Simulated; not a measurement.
KNbO₃ (space group R3m)

```xyz
5
Lattice="2.8401 1.6397 2.3282 -2.8401 1.6397 2.3282 0.0000 -3.2794 2.3282" Properties=species:S:1:pos:R:3 pbc="T T T"
K      0.0000     0.0000     6.8878
Nb     0.0000     0.0000     3.4816
O      1.4106     0.8144     4.4441
O     -1.4106     0.8144     4.4441
O      0.0000    -1.6288     4.4441
```

E(V) scan at fixed shape, V₀ the volume above. The atoms relax within the cell's symmetry.

Level of theory: r2SCAN (plane waves to 500 eV, PAW, scalar-relativistic). k mesh 8×8×8 (Γ-centred), Fermi-Dirac smearing 0.05 eV. E stands for the smeared free energy. Compression counts positive. With the shape held, the modulus is that of even scaling; a crystal free to change shape is softer. KNbO3 is run without spin polarisation. KNbO3 was relaxed with its symmetry unable to fall. This structure of KNbO3 comes from the Materials Project and wasn't matched to a measured cell, so whether it has been observed is unchecked; the measured ambient cells at hand have space group No. 38 or 99. ΔE is measured from the relaxed starting cell.

```
V (Å³/atom)  ΔE (meV/atom)  P (GPa)
-----------  -------------  -------
10.929               221.2     42.2
11.276               141.4     31.7
11.623                82.9     22.6
11.970                42.5     14.9
12.317                17.3      8.7
12.664                 4.0      3.8
13.011                 0.0      0.0
13.358                 3.3     -2.9
13.704                12.2     -5.2
14.051                25.4     -6.9
14.398                41.9     -8.3
14.745                60.9     -9.2
15.092                81.7    -10.0
```

What the scan shows:

| Quantity | Result |
|---|---|
| Pressure at the smallest volume | 42.2 GPa |
| Energy cost of the largest compression | 221.2 meV/atom |
| Energy cost of the largest expansion | 81.7 meV/atom |
| Bulk modulus at fixed cell shape B₀ (third-order Birch-Murnaghan fit) | 126 GPa |
| Pressure derivative B₀′ (fit) | 8.1 |
| Equilibrium volume of the fit | 13.02 Å³/atom |
| Pressure for 5 % compression (fit) | 7.9 GPa |

(A scan under strain: stresses follow from slopes of the energy per volume, elastic moduli from its curvatures.)
